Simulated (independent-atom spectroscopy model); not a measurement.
Calculated: angle-resolved photoelectron peak ratio of a uniform film on a substrate, with effective attenuation lengths from TPP-2M inelastic mean free paths (nominal band gaps) corrected for elastic scattering by the single-scattering albedo, Dirac-Hartree-Slater cross sections, magic-angle geometry in the dipole approximation. Angles are from the surface normal. Film Ag (9.34 g/cm³) on InP (4.81 g/cm³), photon energy 1486.7 eV, peaks Ag 3d5/2 (film) and In 3d5/2 (substrate).

Attenuation lengths: 1.33 nm for the film peak in the film, 1.26 nm for the substrate peak in the film and 1.98 nm in the substrate.

Q: The model is R = R∞·[1 − exp(−d/(L_f cos θ))]/exp(−d/(L_s cos θ)), with L_f and L_s the lengths of the film and substrate peaks in the film, and R∞ = 1.420 the ratio of the two bulk signals. How thick is the film?

| emission angle (°) | film/substrate ratio |
| --- | --- |
| 0 | 16.4 |
| 10 | 17.1 |
| 20 | 19.6 |
| 30 | 25.0 |
| 40 | 37.5 |
| 45 | 49.9 |
| 50 | 72.2 |
| 55 | 117 |

A: d = 3.2 nm. At normal emission 1 − exp(−d/L_f) = 0.909 and exp(−d/L_s) = 0.0788, which gives R ≈ 16.4.
